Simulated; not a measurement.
C:
```cif
data_C6
_chemical_formula_sum 'C6'
_space_group_name_H-M_alt 'P 1'
_space_group_IT_number 1
_cell_length_a 4.43556
_cell_length_b 4.43556
_cell_length_c 2.51946
_cell_angle_alpha 90.000
_cell_angle_beta 90.000
_cell_angle_gamma 120.000
loop_
_space_group_symop_operation_xyz
  'x, y, z'
loop_
_atom_site_label
_atom_site_type_symbol
_atom_site_fract_x
_atom_site_fract_y
_atom_site_fract_z
_atom_site_occupancy
C1 C 0.44797 0.89595 0.25000 1
C2 C 0.10405 0.55203 0.25000 1
C3 C 0.44797 0.55203 0.25000 1
C4 C 0.55203 0.10405 0.75000 1
C5 C 0.89595 0.44797 0.75000 1
C6 C 0.55203 0.44797 0.75000 1
```

Relaxed with PBEsol.

### Question
Decompose the optical modes at the zone centre into irreducible representations, and say which are infrared and Raman allowed.

### Answer
Point group 6/mmm: Γ_opt = A1g + A2g + B1g + B1u + B2u + E1g + E1u + 2E2g + E2u. Infrared: E1u. Raman: A1g, E1g, E2g.

### Question
Assign frequencies (DFPT, PBEsol (plane waves, PAW)).

### Answer
B1u 305, E2u 593, E2g 826, E1u 912, A2g 946, E2g 1224, B2u 1252, B1g 1259, E1g 1434, A1g 1455 cm⁻¹.

Subscripts of B labels follow the axes of the standard setting.

Space group P6_3/mmc. The start of the workflow was typed in or built on a structure type. Its sites differ from those of the usual phase in this space group: another stacking or structure type. The PBEsol relaxation kept the symmetry of its start; phonons on a q-mesh show no instability.

Potentials: the earlier of the program's two PAW sets. The files were generated under PBE; for other functionals the program regenerates the frozen cores, and for LDA and PBEsol the local potential too.
